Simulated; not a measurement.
**How far is this MgZrC from the hull?**

Computed with DFT PBE, scalar-relativistic, plane waves, PAW. Settings: cutoff 420 eV, Γ-centred meshes spaced at most about 0.3 Å⁻¹, and about 0.25 Å⁻¹ or finer for metals (2π included), Gaussian smearing. No spin polarisation.

The zero of energy is the elements' standard structures at the same level; no fitted shifts are applied.

Temperature and zero-point effects are left out. The reference form of C is held partly by dispersion forces, which this level lacks.

The competitors are the elements and 6 reference phases of this chemical system (from databases or known types: Mg2C3, MgZr, MgZr2, MgZr3, Zr10C9, ZrC), relaxed at the same level; other known phases may be missing.

The candidate was reached from: HfSeS type (P3m1).

```cif
data_structure
_symmetry_space_group_name_H-M 'P3m1'
_symmetry_Int_Tables_number 156
_cell_length_a 3.3826
_cell_length_b 3.3826
_cell_length_c 5.2291
_cell_angle_alpha 90.000
_cell_angle_beta 90.000
_cell_angle_gamma 120.000
_cell_volume 51.81
loop_
_atom_site_label
_atom_site_type_symbol
_atom_site_symmetry_multiplicity
_atom_site_Wyckoff_symbol
_atom_site_fract_x
_atom_site_fract_y
_atom_site_fract_z
_atom_site_occupancy
Mg1 Mg 1 b 0.33333 0.66667 0.57547 1
Zr1 Zr 1 c 0.66667 0.33333 0.11658 1
C1 C 1 a 0.00000 0.00000 0.30796 1
```

Q: Is it stable, and against what?

A: Not stable. Its formation energy is -0.178 eV/atom. The lowest competing mixture at this composition is this:

```tsv
phase	space group	source	share of atoms	ΔE_f (eV/atom)
Mg	-	element	0.3333	-0.0019
ZrC	Fm-3m (No. 225)	textbook type	0.6667	-0.858
```

The lowest database cell of Mg (-0.0019) lies slightly below the reference, hence the non-zero entry.

The mixture lies at -0.573 eV/atom, and the candidate lies 0.39 eV/atom above it (0.40 eV/atom from unrounded values). The candidate matches no cell in the subsets of the Crystallography Open Database and the Materials Project at hand. A phase this far over the hull is unlikely to be made.
